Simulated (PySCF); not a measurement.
A molecule has these computed properties:

```
Quantity                                                                                          Value
-------------------------------------------------------------------------------------------  ----------
orbital gap (HF/def2-TZVPD, PySCF; gas phase, geometry r2SCAN-D4/def2-TZVP)                     8.98 eV
dipole moment (PBE/def2-TZVPD, PySCF; gas phase, geometry r2SCAN-D4/def2-TZVP)                   2.84 D
orbital gap (PBE/def2-TZVPD, PySCF; gas phase, geometry r2SCAN-D4/def2-TZVP)                    2.93 eV
mean static polarisability (PBE/def2-TZVPD, PySCF; gas phase, geometry r2SCAN-D4/def2-TZVP)  75.9 bohr³
highest occupied level (HF/def2-TZVPD, PySCF; gas phase, geometry r2SCAN-D4/def2-TZVP)         -9.08 eV
mean static polarisability (HF/def2-TZVPD, PySCF; gas phase, geometry r2SCAN-D4/def2-TZVP)   74.0 bohr³
highest occupied level (PBE/def2-TZVPD, PySCF; gas phase, geometry r2SCAN-D4/def2-TZVP)        -6.15 eV
dipole moment (HF/def2-TZVPD, PySCF; gas phase, geometry r2SCAN-D4/def2-TZVP)                    3.94 D
```

### Question
To which candidate do these values belong?
(A) F3Se+ (SMILES F[Se+](F)F)
(B) H3FSn (SMILES [F][SnH3])
(C) SeSn (SMILES [Se]=[Sn])
(D) Cl3Sn (SMILES [Cl][Sn]([Cl])[Cl], multiplicity 2)

### Answer
C, SeSn (SMILES [Se]=[Sn]). The others differ: Cl3Sn (SMILES [Cl][Sn]([Cl])[Cl], multiplicity 2) has dipole moment 1.94 D (PBE/def2-TZVPD, PySCF; gas phase, geometry PBE0-D3(BJ)/def2-SVP) and mean static polarisability 92.0 bohr³ (PBE/def2-TZVPD, PySCF; gas phase, geometry PBE0-D3(BJ)/def2-SVP); F3Se+ (SMILES F[Se+](F)F) has mean static polarisability 25.8 bohr³ (PBE/def2-TZVPD, PySCF; gas phase, geometry TPSSh-D3(BJ)/def2-SVP) and highest occupied level -17.34 eV (PBE/def2-TZVPD, PySCF; gas phase, geometry TPSSh-D3(BJ)/def2-SVP); H3FSn (SMILES [F][SnH3]) has mean static polarisability 37.5 bohr³ (HF/def2-TZVPD, PySCF; gas phase, geometry B3LYP-D3(BJ)/def2-TZVP) and orbital gap 14.12 eV (HF/def2-TZVPD, PySCF; gas phase, geometry B3LYP-D3(BJ)/def2-TZVP).
